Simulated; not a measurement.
A generator proposed this cell of MgZn₃S₄.

Space group I4/mmm (No. 139). a = 5.376 Å, b = 5.376 Å, c = 10.753 Å, α = 90.00°, β = 90.00°, γ = 90.00°
```csv
atom,site,symmetry,x,y,z
Mg,2b,4/mmm,0.5000,0.5000,0.0000
Zn,4d,-4m2,0.0000,0.5000,0.2500
Zn,2a,4/mmm,0.0000,0.0000,0.0000
S,4c,mmm.,0.0000,0.5000,0.0000
S,4e,4mm,0.0000,0.0000,0.2500
```

These are results of DFT PBE, scalar-relativistic, plane waves, PAW, not measurements. Cutoff 420 eV; k points 4×4×4 on the computed 8-atom cell (Γ-centred); Gaussian smearing, width 0.10 eV; no spin polarisation.

The zero of energy is the elements' standard structures at the same level; no fitted shifts are applied.

Q: What does a single point on this coarse mesh give?

A: The pressure is -8.3 GPa (the mean over three directions, positive in compression), the largest force is 0.26 eV/Å, and the energy is −0.66 eV/atom against the elements. The shortest distance is 2.69 Å.

Q: How much does it gain on relaxing, and where does it end?

A: Relaxing gains under 0.1 eV/atom (the start's value is from the coarse mesh, so the gain is rough) in 11 ionic steps and ends at −0.73 eV/atom on the finer mesh. The symmetry stays I4/mmm (No. 139). The volume per atom shrinks by 12.6 %, from 19.4 to 17.0 Å³. The shortest distance goes from 2.69 Å (Mg–S and Zn–S) to 2.50 Å (Zn–S). Conventional cell: a = 5.147 Å, c = 10.250 Å. Mg has 6 S at 2.57–2.62 Å; Zn on a site of symmetry -4m2 has 6 S at 2.56–2.57 Å; S on a site of symmetry mmm has 4 Zn at 2.56–2.57 Å and 2 Mg at 2.57 Å; 2 more sites not described.

The last run used a 10×10×10 mesh for its 8-atom cell and Gaussian smearing of 0.10 eV. The reference form of S is held partly by dispersion forces, which this level lacks. The relaxation can't lower the symmetry of the start. Symmetry constrained the relaxation, so the result can be a saddle point.

Wall times with 8 atoms in the input, where recorded: PBE single point, 2.7 s; PBE cell relaxation (3 runs), 9.9 to 69 s each. They ran on one thread of Intel Xeon 6975P-C (Granite Rapids). Launch command: `dft run input.yaml --threads 1 --pin off --max-ram 2560MiB --backend cpu --events-out ev --progress --plain --runs-dir out`. This isn't a like-for-like benchmark. The hosts were shared, and the program was a development build.
